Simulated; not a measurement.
Here is the system:

AlAs:
```
CELL_PARAMETERS angstrom
      0.00000     2.86418     2.86418
      2.86418     0.00000     2.86418
      2.86418     2.86418     0.00000
ATOMIC_POSITIONS crystal
  As 0.75000 0.75000 0.75000
  Al 0.00000 0.00000 0.00000
```

This is the PBE-relaxed structure.

All from plane-wave PAW PBE, unless another level is named. Predict the largest static χ(2) component.

85 pm/V.

Give the static dielectric constant ε0 (ions relaxed, cell fixed).

11.6.

What about the electronic dielectric constant ε∞ (DFPT)?

9.50.

Predict the Bader charges.

As -1.95, Al +1.95 e.

Predict the Born charges (a third of the trace).

As -2.16, Al +2.16 e.

Space group F-43m (zinc blende). Symmetry was held in the PBE relaxation; phonons on a q-mesh show no instability. Spin–orbit coupling is left out wherever it is not named.

Potentials: the later of the program's two PAW sets.
